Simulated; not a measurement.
A generator proposed this cell of Ta₃Ru₂.

```yaml
crystal:
  lattice:
    - [2.67233, 0.00000, 0.00000]
    - [-1.33617, 2.31431, 0.00000]
    - [0.00000, 0.00000, 24.90613]
  atoms:
    - { symbol: Ta, position: [0.33333, 0.66667, 0.15000] }
    - { symbol: Ta, position: [0.33333, 0.66667, 0.35000] }
    - { symbol: Ta, position: [0.33333, 0.66667, 0.55000] }
    - { symbol: Ta, position: [0.66667, 0.33333, 0.85000] }
    - { symbol: Ta, position: [0.66667, 0.33333, 0.45000] }
    - { symbol: Ta, position: [0.66667, 0.33333, 0.65000] }
    - { symbol: Ru, position: [0.33333, 0.66667, 0.75000] }
    - { symbol: Ru, position: [0.33333, 0.66667, 0.95000] }
    - { symbol: Ru, position: [0.66667, 0.33333, 0.05000] }
    - { symbol: Ru, position: [0.66667, 0.33333, 0.25000] }
```

Method: DFT PBE, scalar-relativistic, plane waves, PAW. Plane waves to 420 eV, a k mesh through Γ of 6×6×1 on the computed 10-atom cell and Gaussian smearing (0.10 eV); no spin polarisation.

Formation energies are uncorrected and refer to the elements' standard structures at the same level.

Question: How far from equilibrium is it?

Answer: The pressure is 21.8 GPa (the mean over three directions, positive in compression), the largest force is 2.13 eV/Å, and the energy is +0.44 eV/atom against the elements. The shortest distance is 2.67 Å.

Question: How much does it gain on relaxing, and where does it end?

Answer: Relaxing gains about 0.34 eV/atom (the start's value is from the coarse mesh, so the gain is rough) in 14 ionic steps and ends at +0.11 eV/atom on the finer mesh. The symmetry stays P-3m1 (No. 164). The volume per atom grows by 7.8 %, from 15.4 to 16.6 Å³. The shortest distance goes from 2.67 Å (Ru–Ru and Ta–Ta) to 2.66 Å (Ru–Ru). The ratio c/a of the conventional cell changes by a factor of 0.86. Conventional cell: a = 2.879 Å, c = 23.130 Å. Ta on its first site has 6 Ru at 2.77–2.80 Å and 6 Ta at 2.88 Å; Ta on its second site has 3 Ru at 2.76 Å, 6 Ta at 2.88 Å and 3 Ta at 3.06 Å; Ru on its first site has 6 Ta at 2.76–2.77 Å and 6 Ru at 2.88 Å; 2 more sites not described.

The last run used an 18×18×2 mesh (in the run's order of axes) for its 10-atom cell and Gaussian smearing of 0.10 eV. These runs have no spin–orbit coupling, which can matter for Ta. The relaxation can't lower the symmetry of the start. A structure relaxed within its symmetry needn't be a true minimum. Another cell of Ta3Ru2 relaxed alike, in Fmmm, lies 76 meV/atom lower, so this cell isn't the stable form at this level.

Wall times, where recorded: PBE single point (2 runs, 10 atoms), 3.4 to 16 s each; PBE cell relaxation (3 runs, 5 to 10 atoms), 35 s to 5.7 min each. They ran on 4 threads of Intel Xeon at 2.5 GHz (Skylake/Cascade Lake). Launch command: `dft run input.yaml --threads 4 --pin off --max-ram 8192MiB --backend cpu --events-out ev --progress --plain --runs-dir out`. The times give a sense of scale, and aren't a controlled comparison. The hosts were shared, and the program was a development build.
